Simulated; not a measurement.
## Structure search for CaH

Method: DFT PBE, scalar-relativistic, plane waves, PAW. Settings: cutoff 420 eV, Γ-centred meshes spaced at most about 0.3 Å⁻¹, and about 0.25 Å⁻¹ or finer for metals (2π included), Gaussian smearing. No spin polarisation.

Formation energies are uncorrected and refer to the elements' standard structures at the same level (H₂ as a molecule).

All energies are static (0 K, no zero-point motion). Only the structures computed here compete, so a lower one can exist. With hydrogen, zero-point motion can shift formation energies by some tens of meV/atom.

Invented guesses were relaxed alike, and ends that match in structure were merged. ΔE counts from the first row. Coordination counts H atoms around Ca (those within 1.25 times the shortest such distance or 1.15 times the sum of covalent radii; the shortest distance is added where it is long for a bond; a slash parts the counts of unlike sites). The ends were matched against large subsets of the Crystallography Open Database and the Materials Project, so a missing match doesn't prove that a structure is unreported.

| # | reached from | type and space group | atoms | Å³/atom | coordination | ΔE (meV/atom) | gap on mesh (eV) | in databases |
| --- | --- | --- | --- | --- | --- | --- | --- | --- |
| 1 | FeSb type (P6_3/mmc) | anti-nickel arsenide, P6_3/mmc (No. 194) | 4 | 17.3 | Ca 6 | 0 | 0.00 | no match |
| 2 | close-packed anion layers stacked A, repeated with a shift to B, changed on relaxing | rock salt, Fm-3m (No. 225) | 2 | 17.0 | Ca 6 | 53 | 0.00 | no match |
| 3 | random cell | P4/mmm (No. 123) | 2 | 21.9 | Ca 4 | 196 | 0.00 | no match |
| 4 | VRh type (P4/mmm) distorted into a subgroup, changed on relaxing | P4/mmm (No. 123) | 4 | 19.9 | Ca 8/8 from 3.5 Å | 356 | 0.00 | no match |

The lowest: Space group P6_3/mmc (No. 194), hexagonal, a = 3.715 Å, c = 5.798 Å. Around Ca lie 6 H at 2.59 Å; around H lie 6 Ca at 2.59 Å and 2 H at 2.90 Å. Its energy over the elements is −0.23 eV/atom. A negative formation energy is needed for stability but isn't enough: competing phases decide. An observed structure of this formula, if there is one, may be missing.

```
Ca H
1.0
     3.71518    0.00000    0.00000
    -1.85759    3.21744    0.00000
     0.00000    0.00000    5.79780
Ca H
2 2
Direct
  0.33333 0.66667 0.75000
  0.66667 0.33333 0.25000
  0.00000 0.00000 0.50000
  0.00000 0.00000 0.00000
```

The second: Space group Fm-3m (No. 225), cubic, a = 5.146 Å. Ca is surrounded by 6 H at 2.57 Å; around H lie 6 Ca at 2.57 Å. Counting H atoms around Ca, the first and the second both have Ca 6. Cells relaxed within their symmetry can be saddle points. Some candidate types were left out of the draw beforehand, so a known form may be missing.
